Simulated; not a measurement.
An input:

Input:
```yaml
crystal:
  lattice:
    - [4.4305903796, 0.0, 0.0]
    - [0.0, 4.4305903796, 0.0]
    - [0.0, 0.0, 4.4305903796]
  atoms:
    - { symbol: Zr, position: [0.0, 0.5, 0.5] }
    - { symbol: Zr, position: [0.5, 0.0, 0.5] }
    - { symbol: Zr, position: [0.5, 0.5, 0.0] }
    - { symbol: N, position: [0.5, 0.0, 0.0] }
    - { symbol: N, position: [0.0, 0.5, 0.0] }
    - { symbol: N, position: [0.0, 0.0, 0.5] }
kpoints:
  mp_grid: { grid: [9, 9, 9] }
basis: { xc_grid: 2 }
hamiltonian:
  xc: pbesol
  pseudopotentials: { paw: { folder: ./paw }, kind: paw }
scf:
  occupations: { method: gaussian, width: 0.05 }
relax:
  f_tol: 0.002
  max_steps: 60
  cell: { stress_tol: 0.015 }
output: { eigenvalues: true }
```

Question: How many symmetry operations and irreducible k-points will the run report?

Answer: 48 operations, 35 of 729 k-points.

Question: With a cutoff of 420 eV, how many plane waves at Γ?

Answer: 1743.

It took very roughly 40 core-seconds on shared server cores.

Space group Pm-3m. The start of the workflow was typed in or built on a structure type; neither database checked (COD, Materials Project) lists it. It is not the phase usual at ambient conditions (space group No. 225). Symmetry was held in the PBEsol relaxation; its stability against distortions is not shown here. No spin polarisation was allowed.

Potentials: the earlier of the program's two PAW sets. The files were generated under PBE; for other functionals the program regenerates the frozen cores, and for LDA and PBEsol the local potential too.

The program is a plane-wave DFT code.
